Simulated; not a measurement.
## Formation energy of ThMg (CrB-type structure)

Level of theory: DFT, PBEsol, scalar-relativistic, no spin polarisation; plane waves to 420 eV with PAW datasets, Γ-centred 10×10×6 mesh, 0.05 eV Gaussian smearing; PAW files: the program's generated set soft_2.

The structure was built from a prototype; whether the compound forms in it isn't claimed.

The structure is orthorhombic, space group Cmcm (No. 63). The conventional cell has a = 3.379 Å, b = 13.038 Å, c = 4.971 Å, α = 90.00°, β = 90.00°, γ = 90.00°. Th (site symmetry m2m) has 7 Mg at 3.38 to 3.57 Å and 6 Th at 3.38 to 3.50 Å as nearest neighbours. Mg (site symmetry m2m) has 2 Mg at 2.93 Å as nearest neighbours. (Neighbours are counted to 15 % beyond the shortest distance.)

The elements were computed in their standard states with the same datasets, cutoff and functional (metals past bismuth relaxed, though not below 94.5 % of their measured volumes, the rest of the way estimated from pressure and bulk modulus). Total energies depend on the potentials used, so only differences within one code and one set of settings carry meaning.

Energy of the relaxed cell (4 atoms, smearing extrapolated to zero): -29936.029 eV. Elements, in eV/atom: Th -13056.138, Mg -1912.049.

Task: What is the formation energy?

Result: [-29936.029 − (2 × -13056.138 + 2 × -1912.049)] / 4 = 0.09 eV/atom, or 8 kJ per mole of atoms.

The value is for 0 K, without zero-point energy. A positive value means that this structure is unstable even against the elements at this level.

The equation of state has an unusual shape (B0′ outside 2.8 to 7.5), so B0 is less sure. Scalar-relativistic only: spin–orbit splittings of the heavy atoms' levels are missing.

Wall time of the runs with 4 atoms in the input, where recorded: PBEsol fixed-volume relaxation (4 runs), 18 to 21 s each; PBEsol single point, 24 s. They ran on 4 threads (processor not recorded). This isn't a like-for-like benchmark. The program was a development build.
